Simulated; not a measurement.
LaNiO3:
```
CELL_PARAMETERS angstrom
      3.79238     0.00000     0.00000
      0.00000     3.79238     0.00000
      0.00000     0.00000     3.79238
ATOMIC_POSITIONS crystal
  La 0.50000 0.50000 0.50000
  Ni 0.00000 0.00000 0.00000
  O  0.50000 0.00000 0.00000
  O  0.00000 0.50000 0.00000
  O  0.00000 0.00000 0.50000
```

Relaxed with HSE06. Special points in fractions of this cell's reciprocal vectors: Γ (0.000, 0.000, 0.000); X (0.000, 0.500, 0.000); M (0.500, 0.500, 0.000); R (0.500, 0.500, 0.500).

Problem. List the band energies nearest the Fermi level at these points for HSE06 in a plane-wave PAW code.

Solution. In eV from the Fermi level; about four levels below and three above (degenerate sets whole), none deeper than 8.9 eV; points with the same levels are listed once.

```tsv
k	below	above
Γ	-2.60 -2.60 -2.60 -1.58 -1.58	2.48 2.48 5.21
X	-3.48 -3.48 -2.67 -2.67 -1.59	0.97 4.77 5.13
M	-3.08 -3.08 -2.78 -0.52	3.44 4.81 4.81
R	-2.72 -2.72 -2.72 -2.54 -2.54 -2.54	3.44 3.44 4.85 4.85 4.85
```

Space group Pm-3m (cubic perovskite). The first step of the workflow began from a Materials Project structure, measured or hypothetical; the Crystallography Open Database copy checked does not list it. COD files the formula under space group No. 167. Whether it is the stable phase at ambient conditions was not checked. The HSE06 relaxation kept the symmetry of its start; its stability against distortions is not shown here. The workflow began spin-polarised and lost its moments. The HSE06 levels are for a non-magnetic state, run without spin polarisation; a magnetic state may lie lower in HSE06 and was not ruled out. The hybrid run found no gap, on a 6×6×6 k-mesh. Scalar-relativistic: spin–orbit coupling is off unless named, which matters more the heavier the elements.

Potentials: the later of the program's two PAW sets.
